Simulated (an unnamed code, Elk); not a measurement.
**Core-level binding energy of Sr in elemental Sr**

```xyz
4
Lattice="6.0383 0.0000 0.0000 0.0000 6.0383 0.0000 0.0000 0.0000 6.0383" Properties=species:S:1:pos:R:3 pbc="T T T"
Sr    0.0000    0.0000    0.0000
Sr    3.0191    3.0191    0.0000
Sr    3.0191    0.0000    3.0191
Sr    0.0000    3.0191    3.0191
```

The cell is held at a set volume and isn't relaxed, so it needn't be at zero pressure.

Level of theory: DFT with LDA, scalar-relativistic, in Elk 11.2.3 (with local patches); a Γ-centred 5×5×5 k mesh, Fermi–Dirac smearing of 0.082 eV, R·Kmax = 7, lmax = 8, sphere radii Sr 2.86 bohr, no spin polarisation. all-electron APW+lo with Dirac cores.

Elk's basis wasn't converged run by run; on seven test crystals its gaps without spin–orbit coupling lay within 0.04 eV of a second all-electron code.

Part or all of an electron is taken from a core state of atom 1 (Sr) and put into the lowest empty bands, so the cell stays neutral. The hole repeats at 6.0 Å and is shared by both spins, which makes its energy higher than that of a spin-polarised hole, most of all for deep s shells.

| hole | ground-state level below the valence top (eV) | ΔE per electron (eV) | level below the new Fermi level (eV) | valence charge drawn into the sphere (e) |
| --- | --- | --- | --- | --- |
| 0.50 in 3d5/2 | 123.03 | 128.21 | 133.25 | 0.311 |
| 0.75 in 3d5/2 | 123.03 | 130.71 | 138.11 | 0.514 |
| 1.00 in 3d5/2 | 123.03 | ? | 142.79 | 0.748 |
| 1.00 in 3d3/2 | 124.86 | 135.07 | 144.79 | 0.748 |

(1) Give the missing entry: row "1.00 in 3d5/2", column "ΔE per electron (eV)".

(2) What spin–orbit splitting do the two whole holes give?

(3) What does the unnamed code give on PAW files with a hole dataset, in the same cell and mesh (cutoff 420 eV, files made under PBE, valence without spin)?

(4) Replace the atom by Y (the equivalent core). How alike is the screening?

Answers

(1) 133.16.

(2) 1.92 eV, against 1.83 eV between the ground-state levels.

(3) 3d 133.38 eV. For p, d and f shells these are weighted means of the spin–orbit lines, which lie above the line of higher j. 

(4) The sphere gains 0.736 e over the ground state, against 0.748 e of valence charge with the whole hole.

Wall times with 4 atoms in the input: unnamed code, 9.1 s, on one thread of Arm Neoverse V1. The hosts were shared, and the unnamed code was a development build.
